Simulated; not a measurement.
Relaxed YPd$_{2}$Si$_{2}$ (space group I4/mmm):

```
CELL_PARAMETERS angstrom
     -2.07704     2.07704     4.98975
      2.07704    -2.07704     4.98975
      2.07704     2.07704    -4.98975
ATOMIC_POSITIONS crystal
  Y  0.00000 0.00000 0.00000
  Si 0.61681 0.61681 0.00000
  Si 0.38319 0.38319 0.00000
  Pd 0.75000 0.25000 0.50000
  Pd 0.25000 0.75000 0.50000
```

Scan: atom 3 (Si, nearest neighbour Si at 2.331 Å; its periodic images, 4.2 Å or more away, move with it) is displaced along Cartesian z, direction (0.000, 0.000, 1.000) in Cartesian axes, by s. The other atoms stay.

Calculation: PBE (plane waves to 420 eV, PAW, scalar-relativistic). k mesh 13×13×13 (Γ-centred), Fermi-Dirac smearing 0.05 eV. E stands for the smeared free energy. Left out: 1 of 11 points, with atoms too close for the PAW data. With partly filled bands, energies and forces of such displacements shift with the k mesh and the smearing. YPd2Si2 is run without spin polarisation. YPd2Si2 was relaxed with its symmetry unable to fall. The zero of ΔE is the undisplaced structure. The last digit holds for this mesh only.

```tsv
s (Å)	ΔE (meV/cell)
-0.700	2247.9
-0.560	1525.9
-0.420	907.1
-0.280	427.0
-0.140	114.3
0.000	0.0
0.140	139.1
0.280	631.3
0.420	withheld
0.560	3511.5
```

Problem. Fit a polynomial form (powers 2, 3, 4) to the given rows and predict ΔE at s = 0.420.

Solution. Least squares on the 9 given rows: ΔE = (6873)·s² + (5698)·s³ + (3530)·s⁴, in meV/cell with s in Å; root-mean-square residual 21.30 meV/cell. At 0.420 the fit gives 1744.4 meV/cell; the calculation gives 1655.3 meV/cell, so the interpolation is off by 89.1 (+5.4 %). The quadratic term alone would give 1212.4 meV/cell.

(For displaced atoms, the force is minus the slope of the energy, and its curvature is a force constant, which sets phonon frequencies.)
